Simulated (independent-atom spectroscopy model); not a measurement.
## X-ray reflectivity of Ti / Si

Simulated: specular X-ray reflectivity by Parratt recursion with Névot-Croce roughness and Henke factors; no beam divergence or background; θ is the grazing angle of incidence, not 2θ. Photon energy 17479.3 eV; layers from the top.

| layer | density (g/cm³) | thickness (nm) | roughness of its top (nm) |
| --- | --- | --- | --- |
| Ti | 4.49 | 14.8 | 0.79 |
| Si | 2.33 | substrate | 0.35 |

| θ (°) | log₁₀ R |
| --- | --- |
| 0.08 | -0.01 |
| 0.11 | -0.06 |
| 0.14 | -0.29 |
| 0.17 | -1.09 |
| 0.2 | -2.21 |
| 0.23 | -1.77 |
| 0.26 | -2.01 |
| 0.29 | -2.82 |
| 0.32 | -3.21 |
| 0.35 | -2.76 |
| 0.38 | -2.88 |
| 0.41 | -3.51 |
| 0.44 | -4.51 |
| 0.47 | -3.62 |
| 0.5 | -3.54 |
| 0.53 | -3.94 |
| 0.56 | -5.47 |
| 0.59 | -4.55 |
| 0.62 | -4.19 |
| 0.65 | -4.35 |
| 0.68 | -5.07 |
| 0.71 | -5.65 |
| 0.74 | -4.87 |
| 0.77 | -4.82 |
| 0.8 | -5.17 |
| 0.83 | -5.86 |
| 0.86 | -5.56 |
| 0.89 | -5.33 |
| 0.92 | -5.46 |
| 0.95 | -5.84 |
| 0.98 | -6.02 |
| 1.01 | -5.84 |
| 1.04 | -5.84 |
| 1.07 | -6.03 |
| 1.1 | -6.25 |
| 1.13 | -6.27 |
| 1.16 | -6.25 |
| 1.19 | -6.33 |
| 1.22 | -6.49 |
| 1.25 | -6.59 |
| 1.28 | -6.62 |
| 1.31 | -6.67 |
| 1.34 | -6.78 |
| 1.37 | -6.89 |
| 1.4 | -6.96 |
| 1.43 | -7.02 |
| 1.46 | -7.10 |
| 1.49 | -7.19 |
| 1.52 | -7.28 |
| 1.55 | -7.35 |
| 1.58 | -7.42 |
| 1.61 | -7.51 |
| 1.64 | -7.60 |
| 1.67 | -7.68 |
| 1.7 | -7.76 |
| 1.73 | -7.84 |
| 1.76 | -7.92 |
| 1.79 | -8.01 |
| 1.82 | -8.09 |
| 1.85 | -8.17 |

The reflectivity stays below one half from 0.17° on. Away from its ends the grid shows 8 minima deeper than 0.02 in log₁₀ R, and log₁₀ R is -8.2 at 1.85°.
